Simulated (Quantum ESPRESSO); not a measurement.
```xyz
10
Lattice="7.5719 0.0000 0.0000 -3.7859 6.5574 0.0000 0.0000 0.0000 6.6401" Properties=species:S:1:pos:R:3 pbc="T T T"
Cs     3.7859     2.1858     1.6600
Cs     0.0000     4.3716     4.9801
Mg     0.0000     0.0000     3.3200
Mg     0.0000     0.0000     0.0000
Br     1.9552     5.5004     1.6600
Br     1.8308     1.0570     4.9801
Br     3.7859     4.4434     4.9801
Br     0.0000     2.1140     1.6600
Br    -1.9552     5.5004     1.6600
Br     5.7411     1.0570     4.9801
```
The cell was made here from a computed Materials Project entry: strained by +2 % along the unique axis and by -1 % across it, atoms relaxed (PBE without dispersion, pw.x of a modified build of Quantum ESPRESSO, symmetry kept). The parent is CsMgBr3 in P6₃/mmc; whether this form has been observed was not checked. Stability against distortions was not tested.

A lattice sum over point charges, one formal value an element (Cs +1, Mg +2, Br -1), with no Sternheimer factor, costs far less than a self-consistent run. Taken along the main axis of each site's self-consistent tensor, it gives:

| site | V along that axis, point charges (a.u.) |
|---|---|
| Cs (atoms 1, 2) | -0.003 |
| Mg (atoms 3, 4) | 0.019 |
| Br (atoms 5, 6, 7, 8, 9, 10) | -0.021 |

Task: How do the values of a PBE PAW density (pw.x of Quantum ESPRESSO, JTH datasets) with the all-electron reconstruction of Petrilli and co-workers compare?

Result: 
| site | Vzz, PAW (a.u.) | PAW over point charges |
|---|---|---|
| Cs | 0.373 | -120 |
| Mg | -0.036 | -1.9 |
| Br | -1.095 | 52 |
Along that axis the sign differs on Cs, Mg.  Cores are frozen. Against all-electron runs on small test molecules, this scheme's |Vzz| missed by −5 % on Br. Cs, Mg had no test against all-electron runs. Spin–orbit coupling is left out, a limit on Cs.
